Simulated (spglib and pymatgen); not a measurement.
```cif
data_Co3O6Pt3
_chemical_formula_sum 'Co3 Pt3 O6'
_space_group_name_H-M_alt 'R-3m :H'
_space_group_IT_number 166
_space_group_name_Hall '-R 3 2"'
_cell_length_a 2.82454
_cell_length_b 2.82454
_cell_length_c 17.81817
_cell_angle_alpha 90.000
_cell_angle_beta 90.000
_cell_angle_gamma 120.000
loop_
_atom_site_label
_atom_site_type_symbol
_atom_site_symmetry_multiplicity
_atom_site_Wyckoff_symbol
_atom_site_fract_x
_atom_site_fract_y
_atom_site_fract_z
_atom_site_occupancy
Co1 Co 3 b 0.00000 0.00000 0.50000 1
Pt1 Pt 3 a 0.00000 0.00000 0.00000 1
O1 O 6 c 0.00000 0.00000 0.11224 1
```

### Question
With the formal charges Co +2, Pt +2, O -2, give the electrostatic site potentials and the Ewald energy per formula unit.

### Answer
Ewald energy -87.24 eV per CoPtO2 (-8418 kJ/mol). Potentials: Co (3b) -35.00 V, Pt (3a) -13.12 V, O (6c) 19.56 V (zero of potential: the cell average). This is the point-charge term alone, without repulsion, polarisation or covalency.

Structure: Materials Project mp-19210, relaxed with DFT. Worked out with spglib and pymatgen to 0.01 Å.
